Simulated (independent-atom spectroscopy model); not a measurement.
Calculated: angle-resolved photoelectron peak ratio of a uniform film on a substrate, with effective attenuation lengths from TPP-2M inelastic mean free paths (nominal band gaps) corrected for elastic scattering by the single-scattering albedo, Dirac-Hartree-Slater cross sections, magic-angle geometry in the dipole approximation. Angles are from the surface normal. Film Fe (6.96 g/cm³) on Si (2.33 g/cm³), photon energy 9251.7 eV, peaks Fe 1s (film) and Si 1s (substrate).

Attenuation lengths: 2.67 nm for the film peak in the film, 8.05 nm for the substrate peak in the film and 12.1 nm in the substrate.

Q: The model is R = R∞·[1 − exp(−d/(L_f cos θ))]/exp(−d/(L_s cos θ)), with L_f and L_s the lengths of the film and substrate peaks in the film, and R∞ = 3.149 the ratio of the two bulk signals. How thick is the film?

```csv
emission angle (°),film/substrate ratio
0,0.594
10,0.603
20,0.631
30,0.683
40,0.769
45,0.830
50,0.910
55,1.01
```

A: d = 0.52 nm. At normal emission 1 − exp(−d/L_f) = 0.177 and exp(−d/L_s) = 0.937, which gives R ≈ 0.594.
